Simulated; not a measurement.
In PBEsol in a plane-wave PAW code, SnSb in the rock salt structure (Fm-3m) relaxes to a = 6.085 Å. Sn has 6 nearest neighbours from 3.04 Å (octahedral); Sb has 6 nearest neighbours from 3.04 Å (octahedral). Against the elements it lies at -20 meV/atom, with no fitted shifts.

Electronic character: metallic (no gap). Gap from PBEsol with spin–orbit coupling: none (metallic).

An equation-of-state fit gives a bulk modulus of 59.7 GPa. The relaxed-ion elastic constants in GPa are C11 = 139, C12 = 19.4, C44 = 14.6. The elastic constants imply a Debye temperature near 213 K. Bader charges are Sn +0.31, Sb -0.31 e.

The workflow started from an entry of the Crystallography Open Database (COD), which files this formula under 2 space groups. Its standing as an ambient phase is unchecked. The cell was relaxed with PBEsol under the symmetry of its start; its stability against distortions is not shown here. As this level gives no gap, shear constants depend on the k-mesh and smearing (Fermi–Dirac, 0.1 eV here). The references are the lowest solids computed at this level, not always the standard phases. Scalar-relativistic: spin–orbit coupling is off unless named, which matters more the heavier the elements.

Potentials: the later of the program's two PAW sets.
